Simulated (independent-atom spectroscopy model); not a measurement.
Calculated thin-foil intensities (RBEB ionisation, xraylib yields and rates) for an ideal detector. Only a fixed set of main lines is modelled (Kα, Kβ; from Sc Lℓ, Lη, Lα, Lβ1-4,6,15, Lγ1-3; from Gd Mα and Mβ, which are rough), and Siegbahn partners within 80 eV are merged at their weighted mean. Lines under 0.5 % are left out. Conditions: 80 keV beam, spectrum up to 20 keV.

Question: Every element of the compound shows at least one peak. Which elements are present, and in what ratio?

| energy (keV) | relative intensity |
| --- | --- |
| 1.037 | 4.8 |
| 1.068 | 1.8 |
| 1.120 | 4.5 |
| 1.155 | 1.7 |
| 1.188 | 98.6 |
| 1.219 | 41.6 |
| 1.282 | 96.0 |
| 1.291 | 5.4 |
| 1.317 | 40.6 |
| 1.384 | 5.6 |
| 1.792 | 3.9 |
| 1.876 | 1.4 |
| 2.042 | 100.0 |
| 2.124 | 41.2 |
| 2.171 | 0.63 |
| 2.196 | 6.5 |
| 2.219 | 1.2 |
| 2.304 | 0.51 |
| 2.503 | 0.95 |
| 9.876 | 65.3 |
| 10.532 | 61.3 |
| 10.980 | 9.4 |
| 11.724 | 9.0 |
| 15.691 | 12.5 |
| 15.775 | 24.0 |
| 17.662 | 6.0 |
| 17.969 | 0.85 |

In this model the signal per atom, relative to the largest, is 0.986 for the peak at 1.188, 0.960 for the peak at 1.282, 1.00 for the peak at 2.042.

Answer: ZrGeAs. Assignments: 1.037 Ge Lℓ, 1.068 Ge Lη, 1.120 As Lℓ, 1.155 As Lη, 1.188 Ge Lα1,2, 1.219 Ge Lβ1, 1.282 As Lα1,2, 1.291 Ge Lβ3,4, 1.317 As Lβ1, 1.384 As Lβ3,4, 1.792 Zr Lℓ, 1.876 Zr Lη, 2.042 Zr Lα1,2, 2.124 Zr Lβ1, 2.171 Zr Lβ6, 2.196 Zr Lβ3,4, 2.219 Zr Lβ2,15, 2.304 Zr Lγ1, 2.503 Zr Lγ2,3, 9.876 Ge Kα1,2, 10.532 As Kα1,2, 10.980 Ge Kβ1,3, 11.724 As Kβ1,3, 15.691 Zr Kα2, 15.775 Zr Kα1, 17.662 Zr Kβ1,3, 17.969 Zr Kβ2. Intensity over signal per atom gives Ge 98.6/0.986 ≈ 100, As 96.0/0.960 ≈ 100, Zr 100.0/1.00 ≈ 100, in the ratio 1 : 1 : 1.
